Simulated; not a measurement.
In plane-wave PAW PBEsol, AlN in the rock salt structure (Fm-3m) relaxes to a = 4.045 Å. Al has 6 nearest neighbours from 2.02 Å (octahedral); N has 6 nearest neighbours from 2.02 Å (octahedral). Against the elements it lies at -1.36 eV/atom, with no fitted shifts.

The Kohn–Sham gap is 4.55 eV (indirect). The valence maximum lies at Γ and the conduction minimum at X (3 equivalent valleys). The screened hybrid HSE06 puts the gap at 6.02 eV. Electrons at the band edge weigh 0.33, 0.33, 0.58 mₑ (principal values).

The bulk modulus is 263 GPa. The relaxed-ion elastic constants in GPa are C11 = 453, C12 = 168, C44 = 312. The elastic constants imply a Debye temperature near 1210 K. Perturbation theory gives ε∞ = 5.17. Born charges are Al +2.97, N -2.97 e.

This is a known high-pressure phase of the composition, computed here at zero pressure and temperature. The cell was relaxed with PBEsol under the symmetry of its start; its stability against distortions is not shown here. The references are the lowest solids computed at this level, not always the standard phases (solids in place of the gases).

Potentials: the later of the program's two PAW sets.
